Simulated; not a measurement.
GaCo:
```
GaCo
1.0
    4.89961     0.00000     0.00000
   -2.44981     4.24319     0.00000
    0.00000     0.00000     4.14199
Co Ga
3 3
Cartesian
 -1.22490   2.12159   0.00000
  2.44981   0.00000   0.00000
  1.22490   2.12159   0.00000
  2.44981   1.41440   2.07100
  0.00000   2.82879   2.07100
  0.00000   0.00000   0.00000
```
The run is spin-polarised; directions of the spins, atom by atom: ↑ ↑ ↑ 0 0 0.

This is the r²SCAN-relaxed structure.

Problem. All from plane-wave PAW r²SCAN, unless another level is named. Give the formation energy from the elements (no fitted shifts).

Solution. -0.16 eV/atom.

Problem. And the density of states at the Fermi level?

Solution. 0.63 states/eV per atom (mean over ±0.08 eV).

Space group P6/mmm. The start of the workflow was typed in or built on a structure type; neither database checked (COD, Materials Project) lists it. COD files the formula under space group No. 221. Its standing as an ambient phase is unchecked. Symmetry was held in the r²SCAN relaxation; whether a distortion lowers the energy is not shown. Magnetic state: ferromagnetic, the only order run, not a proven ground state. Other orbital occupations within this spin state were not tried. The references are the lowest solids computed at this level, not always the standard phases. Spin–orbit coupling is left out wherever it is not named.

Potentials: the earlier of the program's two PAW sets. The files were generated under PBE; for other functionals the program regenerates the frozen cores, and for LDA and PBEsol the local potential too.
